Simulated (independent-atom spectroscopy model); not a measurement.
X-ray reflectivity of W / GaAs / In₂O₃ / CeO₂ / MgO

Calculated: specular X-ray reflectivity by Parratt recursion with Névot-Croce roughness and Henke factors; no beam divergence or background; θ is the grazing angle of incidence, not 2θ. Photon energy 8047.8 eV; layers from the top.

```csv
layer,density (g/cm³),thickness (nm),roughness of its top (nm)
W,18.47,4.82,0.8
GaAs,5.22,3.73,0.69
In₂O₃,6.75,19.8,0.84
CeO₂,6.45,29.3,0.66
MgO,3.58,substrate,0.64
```

(θ (°), log₁₀ R): (0.070, -0.01), (0.090, -0.01), (0.110, -0.02), (0.130, -0.02), (0.150, -0.02), (0.170, -0.03), (0.190, -0.03), (0.210, -0.04), (0.230, -0.04), (0.250, -0.05), (0.270, -0.05), (0.290, -0.06), (0.310, -0.07), (0.330, -0.08), (0.350, -0.11), (0.370, -0.17), (0.390, -0.22), (0.410, -0.26), (0.430, -0.29), (0.450, -0.34), (0.470, -0.39), (0.490, -0.40), (0.510, -0.44), (0.530, -0.48), (0.550, -0.52), (0.570, -0.59), (0.590, -0.65), (0.610, -0.68), (0.630, -0.75), (0.650, -0.83), (0.670, -0.88), (0.690, -0.96), (0.710, -1.09), (0.730, -1.17), (0.750, -1.22), (0.770, -1.35), (0.790, -1.47), (0.810, -1.54), (0.830, -1.67), (0.850, -1.88)

The reflectivity stays below one half from 0.45° on. Away from its ends the grid shows no minima deeper than 0.02 in log₁₀ R, and log₁₀ R is -1.9 at 0.85°. Above the critical angle this step would barely resolve the fastest fringes.
